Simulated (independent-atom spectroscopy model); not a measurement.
Calculated: refractive index n = 1 − δ + i β from Henke atomic scattering factors, independent atoms; the tables cover 30 eV to 30 keV.

The intended calculation: Al₆Fe, density 3.535 g/cm³, photon energy 929.7 eV.

Question: The run returned δ = 7.130e-05 and β = 1.434e-05. What was wrong with the input?

Answer: The density was typed ten times too small, and δ and β scale with it. The sound input gives δ = 7.130e-04 and β = 1.434e-04. The typed input was:

```yaml
formula: Al6Fe
density: 0.3535   # g/cm3
photon_energy: 929.7   # eV
```
